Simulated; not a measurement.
HfBrN:
```xyz
6
Lattice="3.5686 0.0000 0.0000 0.0000 4.1098 0.0000 0.0000 0.0000 8.9839" Properties=species:S:1:pos:R:3 pbc="T T T"
Hf     1.7843     0.0000     0.8619
Hf     0.0000     2.0549     8.1220
Br     1.7843     2.0549     6.0445
Br     0.0000     0.0000     2.9394
N      1.7843     2.0549     0.3021
N      0.0000     0.0000     8.6818
```

Relaxed with r²SCAN. Special points in fractions of this cell's reciprocal vectors: Γ (0.000, 0.000, 0.000); X (0.500, 0.000, 0.000); S (0.500, 0.500, 0.000); Y (0.000, 0.500, 0.000); Z (0.000, 0.000, 0.500); U (0.500, 0.000, 0.500); R (0.500, 0.500, 0.500); T (0.000, 0.500, 0.500).

### Question
List the band energies nearest the valence-band maximum at these points for plane-wave PAW r²SCAN.

### Answer
In eV from the valence-band maximum; about four levels below and three above (degenerate sets whole), none deeper than 8.9 eV; points with the same levels are listed once.

```json
[
 {"k": "Γ", "below": "-1.76 -1.46 -0.66 0.00", "above": "2.52 3.69 3.94"},
 {"k": "X", "below": "-1.33 -1.33 -1.28 -1.28", "above": "4.36 4.36 4.53 4.53"},
 {"k": "S", "below": "-1.99 -1.99 -1.72 -1.72", "above": "3.89 3.89 3.93 3.93"},
 {"k": "Y", "below": "-1.97 -1.97 -1.28 -1.28", "above": "3.56 3.56 4.69 4.69"},
 {"k": "Z", "below": "-1.67 -1.34 -0.75 -0.01", "above": "2.52 3.64 3.99"},
 {"k": "U", "below": "-1.32 -1.32 -1.28 -1.28", "above": "4.19 4.19 4.54 4.54"},
 {"k": "R", "below": "-1.87 -1.87 -1.75 -1.75", "above": "3.93 3.93 3.94 3.94"},
 {"k": "T", "below": "-1.51 -1.51 -1.28 -1.28", "above": "3.58 3.58 4.38 4.38"}
]
```

Space group Pmmn. The first step of the workflow began from a Materials Project structure, measured or hypothetical; the Crystallography Open Database files this formula in space group No. 59, but the cells were not matched. Its standing as an ambient phase is unchecked. The cell was relaxed with r²SCAN under the symmetry of its start; its stability against distortions is not shown here. No spin polarisation was allowed. A crystal of weakly bound layers computed without a dispersion correction: the cell and the soft elastic constants depend strongly on that. Spin–orbit coupling is left out wherever it is not named.

Potentials: the later of the program's two PAW sets.
